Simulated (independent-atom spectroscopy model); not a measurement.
**Photoelectron survey of MgTeH₁₂O₉**

Material: MgTeH₁₂O₉, density 2.396 g/cm³ (from a DFT-relaxed cell). Peak areas are calculated for a homogeneous solid (computed cross sections, dipole angular factors, TPP-2M paths, tabulated binding energies of the elements, no chemical shifts). The TPP-2M gap parameter is set to 0, which shortens the paths if the solid is an insulator. Listed are full shells bound by more than 14 eV, with kinetic energy above 150 eV and area above 1 % of the strongest (a doublet is listed only if both partners pass the cuts on binding and kinetic energy, and then whole if its stronger partner passes 1 %); Auger lines and the 2s levels of N, O and F are left out, and shallow levels are bands in real solids.

Conditions: photon energy 1486.7 eV, 60° between source and analyser.

Peaks as binding energy (eV) (assignment, relative intensity): 40.4 (Te 4d5/2, 10.8), 41.9 (Te 4d3/2, 7.5), 49.3 (Mg 2p, 1.6), 88.6 (Mg 2s, 3.0), 103.3 (Te 4p, 15.4), 169.4 (Te 4s, 4.4), 532.0 (O 1s, 100.0), 573.0 (Te 3d5/2, 62.4), 583.4 (Te 3d3/2, 42.8), 820.8 (Te 3p3/2, 29.3), 870.8 (Te 3p1/2, 13.2), 1006.0 (Te 3s, 8.2), 1303.0 (Mg 1s, 14.3).

No peak is listed for H: its lines are not excited, lie outside the range or fall under the cut.
